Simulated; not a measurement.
Here is the system:

Relaxed CaGaGeH (space group P3m1):

```xyz
4
Lattice="4.1018 0.0000 0.0000 -2.0509 3.5522 0.0000 0.0000 0.0000 4.6546" Properties=species:S:1:pos:R:3 pbc="T T T"
Ca     0.0000     2.3682     4.6406
Ga     0.0000     0.0000     2.6190
Ge     2.0509     1.1841     1.9716
H      0.0000     0.0000     4.3547
```

Scan: atom 3 (Ge, nearest neighbour Ga at 2.455 Å; its periodic images, 4.1 Å or more away, move with it) is displaced along Cartesian x, direction (1.000, 0.000, 0.000) in Cartesian axes, by s. The other atoms stay.

Method: PBEsol (plane waves to 420 eV, PAW, scalar-relativistic). k mesh 8×8×6 (Γ-centred), Fermi-Dirac smearing 0.05 eV. E stands for the smeared free energy. As the smearing reaches across the gap at some points, energies and forces of such displacements shift with the k mesh and the smearing. CaGaGeH was relaxed with its symmetry unable to fall. The zero of ΔE is the undisplaced structure.

The scan covers s from -0.490 to 0.490 Å in 11 points.

### Question
Is this a single well or a double well?

### Answer
A single well with its minimum at or next to zero displacement.

### Question
Is the energy the same for equal positive and negative displacements?

### Answer
Even: the same for both signs. With its periodic images moving along, the atom's site symmetry in this cell is 3m..

### Question
What force acts on the atom along the line at s = -0.490 Å?

### Answer
5.50 eV/Å.

### Question
What is the force constant k = d²E/ds² of this move at s = 0?

### Answer
9.76 eV/Å².

(A displaced cell: forces are minus the slopes of the energy, force constants its curvatures, and phonons follow from these.)
